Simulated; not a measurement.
**Fields on a plane of Ta2N (anti-CdI2 type)**

```xyz
3
Lattice="3.0745 0.0000 0.0000 -1.5373 2.6626 0.0000 0.0000 0.0000 4.8520" Properties=species:S:1:pos:R:3 pbc="T T T"
N      0.0000     0.0000     0.0000
Ta     0.0000     1.7751     1.2430
Ta     1.5373     0.8875     3.6090
```

The slice is a (1 -1 0 0) plane (indices of the conventional cell) through the point (0.333, 0.667, 0.256) (fractional), spanned by u = [110] and v = [001] in vectors of this cell: u (3.07 Å) and v (4.85 Å, at 90° to u). It covers one period; positions are fractions (u, v).

Atoms on it: Ta at (0.00, 0.00). Other atoms lie within 1 Å of the plane.

Calculation: PBE-D3(BJ) (plane waves to 420 eV, PAW, scalar-relativistic). k mesh 17×17×10. These are valence fields of a PAW run, semicore shells included where kept as valence: close to a nucleus they are smooth pseudo fields. Spin-orbit coupling is left out, though Ta is heavy. Ta2N is run without spin polarisation. Ta2N was placed on the CdI2 prototype; in this space group it isn't among the measured cells at hand, so whether it has been observed is unchecked. Ta2N was relaxed with its symmetry unable to fall. The PAW data are the program's earlier set.

```
|xxxxxx0035300xxxxx|
|xxxxx000454000xxxx|
|xxxxx002454200xxxx|
|xxxx00035553000xxx|
|xx000024555420000x|
|000002344444320000|
|001234443x34443210|
|444454432x23445444|
|666654310001345666|
|776643100000134667|
|776531000000013567|
|776420000000002467|
|876410000000001467|
|886410000x00001468|
|887410000x00001478|
|997520000000002579|
|998641000000014689|
|999753000000035799|
|998765321012356789|
|666766654445666766|
|223456677777665432|
|000024678887642000|
|xx000147888741000x|
|xxxx00257875200xxx|
|xxxxx003676300xxxx|
|xxxxx001565100xxxx|
|xxxxxx0045400xxxxx|
|xxxxxx0035300xxxxx|
```
Scale: ten equal steps from 5.00 (start of '0') to 13.29 (end of '9'), in the order '0123456789'. Values: electrostatic potential energy of an electron, from the cell's mean, in eV. The map has 18 points along u (one character each, u = 0 at the left) and 28 along v (v = 0 in the bottom row). Points within 0.9 Å of a nucleus are blanked (x), as the pseudised field means little there. Values under 5 eV are set to 5. The zero, the cell's mean, hangs on the PAW cores.

```
|999999997755331111111111335577999999|
|999999887744221111111111224477889999|
|999988775533221111111111223355778899|
|887777554422222222222222222244557777|
|555544332222222222332222222222334455|
|332222222222223333333333222222222222|
|111111111122223333333333222211111111|
|000000001122223333333333222211000000|
|000000001111223333333333221111000000|
|000000001111223333333333221111000000|
|000000001111223333333333221111000000|
|000000001111223344444433221111000000|
|000000001122333344444433332211000000|
|000000111122334444554444332211110000|
|001111111122334444554444332211111111|
|111111111122223344444433222211111111|
|111111111111222233333322221111111111|
|111111111111111122222211111111111111|
|111111111111111111111111111111111111|
|111111111111111111111111111111111111|
|222211111111000000000000001111111122|
|333322221111110000000000111111222233|
|555544332211110000000000111122334455|
|887766553322111100000011112233556677|
|999988775533221100000011223355778899|
|999999887744221100000011224477889999|
|999999997755331111001111335577999999|
|889999998855331111001111335588999999|
```
Scale: ten equal steps from -0.74 (start of '0') to 0.68 (end of '9'), in the order '0123456789'. Values: log₁₀ of the valence density in e/Å³. The map has 18 points along u (two characters each, u = 0 at the left) and 28 along v (v = 0 in the bottom row). The scale is logarithmic, as a density can span decades between atoms and voids.
